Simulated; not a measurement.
According to plane-wave PAW LDA, TaRu in the CsCl type structure (Pm-3m) relaxes to a = 3.118 Å. Its formation energy from the elements is -0.25 eV/atom, with no fitted shifts.

Electronic character: metallic (no gap).

An equation-of-state fit gives a bulk modulus of 286 GPa. The relaxed-ion elastic constants in GPa are C11 = 176, C12 = 341, C44 = 89.9. The highest mode at Γ lies at 145 cm⁻¹.

The workflow started from a Materials Project entry (that database holds measured and hypothetical structures alike); the Crystallography Open Database files this formula in space group No. 221, but the cells were not matched. Whether it is the stable phase at ambient conditions was not checked. Symmetry was held in the LDA relaxation. At this level the phase is mechanically unstable. The run is not spin-polarised. As this level gives no gap, shear constants depend on the k-mesh and smearing (Fermi–Dirac, 0.1 eV here). As this level gives no gap, phonon frequencies hold no LO–TO term and depend on the k-mesh and smearing (Fermi–Dirac, 0.1 eV here). On the denser mesh and wider smearing of the elastic run this cell carries a stress of 0.4 GPa. The references are the lowest solids computed at this level, not always the standard phases. Scalar-relativistic: spin–orbit coupling is off unless named, which matters more the heavier the elements.

Potentials: the later of the program's two PAW sets.
